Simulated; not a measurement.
Ti3C2Te2, P-3m1 layer, relaxed and computed with two functionals (plane waves, PAW).

| functional | a (Å) | thickness (Å) |
|---|---|---|
| PBE | 3.233 | 8.94 |
| r²SCAN+D4 | (withheld) | (withheld) |

Problem. Some entries are withheld; supply them.

Solution. 
- r²SCAN+D4, a (Å): 3.229
- r²SCAN+D4, thickness (Å): 8.85

All cells were relaxed under the symmetry of their starts (and spin orders); stability against distortions was not tested throughout. Rows with no word on spin ran without spin polarisation. Scalar-relativistic: spin–orbit coupling is off unless named, which matters more the heavier the elements. Constructed layers (a layer type filled with these elements): Ti3C2Te2, P-3m1 layer; Ti3C2Te2, P-3m1 layer.

Potentials: the later of the program's two PAW sets.

The program is a plane-wave DFT code.
